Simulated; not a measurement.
Input file for the program:

Input:
```yaml
crystal:
  lattice:
    - [3.2708445217, 0.0, 0.0]
    - [0.0, 4.3735089913, 0.0]
    - [0.0, 0.0, 31.0]
  periodic: [true, true, false]
  atoms:
    - { symbol: P, position: [0.0, 0.9186720091, 0.5340189464] }
    - { symbol: P, position: [0.5, 0.5813279909, 0.5340189464] }
    - { symbol: P, position: [0.0, 0.0813279909, 0.4659810536] }
    - { symbol: P, position: [0.5, 0.4186720091, 0.4659810536] }
kpoints:
  mp_grid: { grid: [10, 8, 1] }
basis: { xc_grid: 2 }
hamiltonian:
  xc: lda
  pseudopotentials: { kind: paw }
scf:
  occupations: { method: gaussian, width: 0.01 }
relax:
  f_tol: 0.002
  max_steps: 80
  cell: { stress_2d_tol: 0.01 }
output:
  eigenvalues: true
```

Output (shortened):

```
Pseudopotential: P, paw, valence charge 5
Functional definition: SPW92
Crystal: 4 atoms, lattice volume = 443.457 Å³
Basis set: ecut = 420 eV, 8659 PW (Γ), exchange–correlation on 48×60×432 points (8 copies of the dense FFT grid, shifted against one another)
Bands: 14, of which v1, the nominal top of the filled ones, is band 10 counted from 1 (9 counted from 0)
Symmetry: 8 space group operations
Space group: Pmna (ITA 53), of the structure as read, at distance tolerance 7.6e-5 Å
k-points: 30 of 80
SCF iter   1: F=—  HF=-2903.472211 eV  |F-HF|=—  |Δ(HF+E_count)|=         —  Δρ=1.97e-3  dr2=1.08e-2  ethr=1.77e-3  ⟨swp⟩=14.0  Hψ=4754  notcnv=0
preconditioner: auto → Resta (q_TF=auto, 1.628 Å⁻¹)
SCF iter   2: F=—  HF=-2903.471824 eV  |F-HF|=—  |Δ(HF+E_count)|=   3.88e-4  Δρ=9.42e-4  dr2=2.44e-3  ethr=5.42e-5  ⟨swp⟩=3.4  Hψ=1169  notcnv=0
SCF iter   3: F=—  HF=-2903.472029 eV  |F-HF|=—  |Δ(HF+E_count)|=   2.05e-4  Δρ=9.65e-5  dr2=6.56e-5  ethr=1.22e-5  ⟨swp⟩=2.7  Hψ=847  notcnv=0
SCF iter   4: F=—  HF=-2903.472064 eV  |F-HF|=—  |Δ(HF+E_count)|=   3.48e-5  Δρ=2.45e-5  dr2=6.89e-6  ethr=3.28e-7  ⟨swp⟩=3.4  Hψ=990  notcnv=0
SCF iter   5: F=—  HF=-2903.472065 eV  |F-HF|=—  |Δ(HF+E_count)|=   1.09e-6  Δρ=9.98e-6  dr2=1.10e-6  ethr=3.44e-8  ⟨swp⟩=2.8  Hψ=811  notcnv=0
SCF iter   6: F=-2903.472065 eV  HF=-2903.472065 eV  |F-HF|=3.96e-8  |Δ(HF+E_count)|=   9.51e-8  Δρ=2.57e-6  dr2=4.03e-8  ethr=5.00e-10  ⟨swp⟩=7.6  Hψ=3065  notcnv=0
SCF 1 converged in 6 iterations: F = -2903.472065 eV  dr2 = 4.03e-8
relax step   1: F+E_penalty+E_count = -2903.47206491 eV  Δ(F+E_penalty+E_count) = +0.000e0 eV  max|allowed force component| = 1.275e-2 eV/Å  Δτ_max = 0.0000 Å  P = -0.044 N/m  Ω = 443.457 Å³  fix = [c, alpha, beta]  reactions: c  0.000 N/m  (6 SCF iters, dr2 …
Crystal: 4 atoms, lattice volume = 443.009 Å³
Basis set: ecut = 420 eV, 8635 PW (Γ), exchange–correlation on 48×60×432 points (8 copies of the dense FFT grid, shifted against one another)
iter 1 solved again at ethr=4.17e-8 eV; its pass at ethr=3.10e-3 eV (dr2=8.34e-6 eV) is discarded
SCF iter   1: F=—  HF=-2903.472135 eV  |F-HF|=—  |Δ(HF+E_count)|=         —  Δρ=4.27e-5  dr2=7.88e-6  ethr=4.17e-8  ⟨swp⟩=4.7  Hψ=4612  notcnv=0
preconditioner: auto → Resta (q_TF=auto, 1.628 Å⁻¹)
SCF iter   2: F=—  HF=-2903.472133 eV  |F-HF|=—  |Δ(HF+E_count)|=   2.28e-6  Δρ=1.99e-5  dr2=1.24e-6  ethr=3.94e-8  ⟨swp⟩=2.5  Hψ=699  notcnv=0
SCF iter   3: F=—  HF=-2903.472133 eV  |F-HF|=—  |Δ(HF+E_count)|=   3.07e-7  Δρ=3.90e-6  dr2=1.12e-7  ethr=6.18e-9  ⟨swp⟩=2.8  Hψ=805  notcnv=0
SCF iter   4: F=-2903.472133 eV  HF=-2903.472133 eV  |F-HF|=2.07e-9  |Δ(HF+E_count)|=   2.37e-8  Δρ=1.15e-6  dr2=6.29e-9  ethr=5.08e-11  ⟨swp⟩=7.3  Hψ=3116  notcnv=0
SCF 2 converged in 4 iterations: F = -2903.472133 eV  dr2 = 6.29e-9
relax step   2: F+E_penalty+E_count = -2903.47213270 eV  Δ(F+E_penalty+E_count) = -6.780e-5 eV  max|allowed force component| = 5.199e-3 eV/Å  Δτ_max = 0.0010 Å  P = -0.013 N/m  Ω = 443.009 Å³  energy of the carried Pulay correction = +2.481e-5 eV  fix = [c, …
Crystal: 4 atoms, lattice volume = 442.800 Å³
iter 1 solved again at ethr=1.09e-8 eV; its pass at ethr=3.10e-3 eV (dr2=2.17e-6 eV) is discarded
SCF iter   1: F=—  HF=-2903.472160 eV  |F-HF|=—  |Δ(HF+E_count)|=         —  Δρ=2.53e-5  dr2=1.98e-6  ethr=1.09e-8  ⟨swp⟩=4.3  Hψ=4646  notcnv=0
preconditioner: auto → Resta (q_TF=auto, 1.628 Å⁻¹)
SCF iter   2: F=—  HF=-2903.472160 eV  |F-HF|=—  |Δ(HF+E_count)|=   4.07e-7  Δρ=1.27e-5  dr2=4.78e-7  ethr=9.88e-9  ⟨swp⟩=1.0  Hψ=427  notcnv=0
SCF iter   3: F=—  HF=-2903.472160 eV  |F-HF|=—  |Δ(HF+E_count)|=   4.58e-8  Δρ=1.77e-6  dr2=1.27e-8  ethr=2.39e-9  ⟨swp⟩=2.4  Hψ=793  notcnv=0
SCF iter   4: F=-2903.472160 eV  HF=-2903.472160 eV  |F-HF|=1.86e-11  |Δ(HF+E_count)|=   5.70e-9  Δρ=3.76e-7  dr2=5.34e-10  ethr=9.79e-12  ⟨swp⟩=9.9  Hψ=2901  notcnv=0
SCF 3 converged in 4 iterations: F = -2903.472160 eV  dr2 = 5.34e-10
relax step   3: F+E_penalty+E_count = -2903.47215970 eV  Δ(F+E_penalty+E_count) = -2.699e-5 eV  max|allowed force component| = 1.366e-3 eV/Å  Δτ_max = 0.0005 Å  P = +0.000 N/m  Ω = 442.800 Å³  energy of the carried Pulay correction = +3.643e-5 eV  fix = [c, …
Crystal: 4 atoms, lattice volume = 442.682 Å³
iter 1 solved again at ethr=1.10e-8 eV; its pass at ethr=3.10e-3 eV (dr2=2.20e-6 eV) is discarded
SCF iter   1: F=—  HF=-2903.472172 eV  |F-HF|=—  |Δ(HF+E_count)|=         —  Δρ=1.87e-5  dr2=1.98e-6  ethr=1.10e-8  ⟨swp⟩=4.5  Hψ=4589  notcnv=0
preconditioner: auto → Resta (q_TF=auto, 1.628 Å⁻¹)
SCF iter   2: F=—  HF=-2903.472172 eV  |F-HF|=—  |Δ(HF+E_count)|=   5.02e-7  Δρ=7.86e-6  dr2=1.75e-7  ethr=9.89e-9  ⟨swp⟩=2.1  Hψ=647  notcnv=0
SCF iter   3: F=—  HF=-2903.472172 eV  |F-HF|=—  |Δ(HF+E_count)|=   1.64e-8  Δρ=3.15e-6  dr2=2.98e-8  ethr=8.74e-10  ⟨swp⟩=3.2  Hψ=865  notcnv=0
SCF iter   4: F=—  HF=-2903.472172 eV  |F-HF|=—  |Δ(HF+E_count)|=  6.01e-10  Δρ=6.52e-7  dr2=1.36e-9  ethr=1.49e-10  ⟨swp⟩=2.8  Hψ=763  notcnv=0
SCF iter   5: F=-2903.472172 eV  HF=-2903.472172 eV  |F-HF|=7.73e-12  |Δ(HF+E_count)|=  1.26e-10  Δρ=7.22e-8  dr2=2.86e-11  ethr=1.42e-12  ⟨swp⟩=8.5  Hψ=2685  notcnv=0
SCF 4 converged in 5 iterations: F = -2903.472172 eV  dr2 = 2.86e-11
relax step   4: F+E_penalty+E_count = -2903.47217188 eV  Δ(F+E_penalty+E_count) = -1.218e-5 eV  max|allowed force component| = 1.719e-3 eV/Å  Δτ_max = 0.0003 Å  P = -0.001 N/m  Ω = 442.682 Å³  energy of the carried Pulay correction = +4.293e-5 eV  fix = [c, …
Crystal: 4 atoms, lattice volume = 442.682 Å³
iter 1 solved again at ethr=6.89e-7 eV; its pass at ethr=3.10e-3 eV (dr2=1.38e-4 eV) is discarded
SCF iter   1: F=—  HF=-2903.472101 eV  |F-HF|=—  |Δ(HF+E_count)|=         —  Δρ=1.52e-6  dr2=5.59e-9  ethr=6.89e-7  ⟨swp⟩=5.1  Hψ=6651  notcnv=0
preconditioner: auto → Resta (q_TF=auto, 1.628 Å⁻¹)
SCF iter   2: F=—  HF=-2903.472133 eV  |F-HF|=—  |Δ(HF+E_count)|=   3.17e-5  Δρ=8.87e-7  dr2=4.51e-9  ethr=2.79e-11  ⟨swp⟩=6.2  Hψ=1831  notcnv=0
SCF iter   3: F=—  HF=-2903.472133 eV  |F-HF|=—  |Δ(HF+E_count)|=  9.12e-10  Δρ=6.19e-7  dr2=9.73e-10  ethr=2.26e-11  ⟨swp⟩=2.1  Hψ=626  notcnv=0
SCF iter   4: F=—  HF=-2903.472133 eV  |F-HF|=—  |Δ(HF+E_count)|=  4.09e-12  Δρ=1.57e-7  dr2=4.34e-11  ethr=4.87e-12  ⟨swp⟩=3.0  Hψ=891  notcnv=0
SCF iter   5: F=—  HF=-2903.472133 eV  |F-HF|=—  |Δ(HF+E_count)|=  2.64e-11  Δρ=4.15e-8  dr2=1.21e-11  ethr=1.00e-12  ⟨swp⟩=2.4  Hψ=684  notcnv=0
SCF iter   6: F=—  HF=-2903.472133 eV  |F-HF|=—  |Δ(HF+E_count)|=  2.27e-12  Δρ=2.60e-8  dr2=3.29e-12  ethr=1.00e-12  ⟨swp⟩=1.3  Hψ=454  notcnv=0
SCF iter   7: F=-2903.472133 eV  HF=-2903.472133 eV  |F-HF|=1.82e-12  |Δ(HF+E_count)|=  2.73e-12  Δρ=1.23e-8  dr2=5.58e-13  ethr=1.00e-12  ⟨swp⟩=9.5  Hψ=2967  notcnv=0
SCF 5 converged in 7 iterations: F = -2903.472133 eV  dr2 = 5.58e-13
relax step   5: F+E_penalty+E_count = -2903.47213281 eV  Δ(F+E_penalty+E_count) = +3.907e-5 eV  max|allowed force component| = 1.732e-3 eV/Å  Δτ_max = 0.0000 Å  P = -0.002 N/m  Ω = 442.682 Å³  fix = [c, alpha, beta]  reactions: c  0.000 N/m  stress off target …
basis re-selected at this cell: Δ(F+E_penalty+E_count) = +3.907e-5 eV, ΔP = -0.001 N/m vs the last step
the relaxation is at rest under the 8 symmetry operations that the run kept from its start: a minimum is not shown …
SCF converged after 7 iterations
Free energy (F): -2903.472133 eV
Harris-Foulkes:  -2903.472133 eV  (|F-HF|=1.82e-12)
Internal energy: -2903.472133 eV  (E = F + TS)
E sigma→0 (E₀):  -2903.472133 eV
Fermi energy:    -4.749413 eV
--- Per-component energies (eV) ---
  E_band       = -227.145422
  E_kinetic    = 282.836392
  E_local      = -16396.299286  (includes V_loc(G=0)·N_el)
  E_nonlocal   = 141.376926
  E_hartree    = 8010.444363
  E_xc         = -244.063327
  E_vxc        = -242.678248  (∫ρ·V_xc dr)
  E_paw        = -2160.255046  (= ΣΔE_a)
  E_vpaw       = -33.269972  (= ΣTr[D̂ρ^β])
  E_aug_tail   = 0.000013  (compensation charges beyond the density's cutoff)
  E_ewald      = 7462.018427
  E_core_change = 0.469406  (= ΣΔE_core)
  E_smearing   =  0.000000  (= −TS)
  E_closure    = 0.000000  (closes the sum)
  Σ components = -2903.472133   (vs F -2903.472133, Δ=0.00e0)
  [band-id]    e_kinetic+e_local+e_nonlocal+2·e_hartree+e_vxc+e_vpaw+e_augmentation_tail = -227.145449   (vs E_band -227.145422, Δ=-2.68e-5)
--- Forces (eV/Å), atoms counted from 1 ---
  atom   1  P      0.00000000     0.00173151     0.00048755
  atom   2  P      0.00000000    -0.00173151     0.00048755
  atom   3  P      0.00000000    -0.00173151    -0.00048755
  atom   4  P      0.00000000     0.00173151    -0.00048755
  max |Σ_I F_I| component: 5.55e-17 eV/Å
--- 2D stress c σ (N/m, compression-positive) ---
       -0.001442       0.000000       0.000000
        0.000000      -0.001665       0.000000
        0.000000       0.000000       0.000000
  P = ½ c Tr σ = -0.0016 N/m
--- Band table (eV; the first three rows and the last of 30) ---
  k-point 0: bands = ["-20.4507", "-17.7349", "-14.0855", "-11.0072", "-9.9610", "-9.4706", "-8.6303", "-7.0777", "-6.8669", "-5.0364", "-4.4624", "-3.6155", "-2.3661", "-1.5412"]
  k-point 1: bands = ["-20.3620", "-17.8197", "-14.2347", "-11.3576", "-9.5276", "-9.5040", "-8.5606", "-6.9114", "-6.5460", "-5.6718", "-3.9103", "-3.5528", "-2.5301", "-1.6829"]
  k-point 2: bands = ["-20.1009", "-18.1051", "-14.3988", "-12.1734", "-9.3285", "-8.5084", "-8.3590", "-7.0601", "-6.5692", "-5.5942", "-3.3967", "-3.1052", "-2.9641", "-1.9090"]
  k-point 29: bands = ["-17.0622", "-17.0622", "-15.0076", "-15.0076", "-10.2192", "-10.2192", "-10.0782", "-10.0782", "-6.4163", "-6.4163", "-2.7489", "-2.7489", "-0.6820", "-0.6820"]
--- Relaxed structure (4 steps of the walk, 4 accepted, 1 SCFs on fresh bases) ---
  F+E_penalty+E_count = -2903.47213281 eV   max|allowed force component| = 1.732e-3 eV/Å   (the final SCF, on the basis selected at the relaxed cell)
  cell:  # Å, volume = 442.6824 Å³
    - [3.2707275396828215, 0.0, -1.2189924230692845e-82]
    - [0.0, 4.366025140928345, 1.3552499494996893e-96]
    - [-1.1553213509368325e-81, 9.606187735766453e-96, 31.0]
  atoms:
    - { symbol: P, position: [0.0, 0.9189349268433948, 0.5340576600016556] }
    - { symbol: P, position: [0.49999999999999994, 0.5810650731566049, 0.5340576600016556] }
    - { symbol: P, position: [0.0, 0.08106507315660504, 0.4659423399983443] }
    - { symbol: P, position: [0.49999999999999994, 0.4189349268433949, 0.4659423399983443] }
```

Cost: roughly 60 core-seconds on shared cores.

A layer that has been made, often on a substrate. The LDA relaxation kept the symmetry of its start; whether a distortion lowers the energy is not shown.

Potentials: the later of the program's two PAW sets.

The program is a plane-wave DFT code.
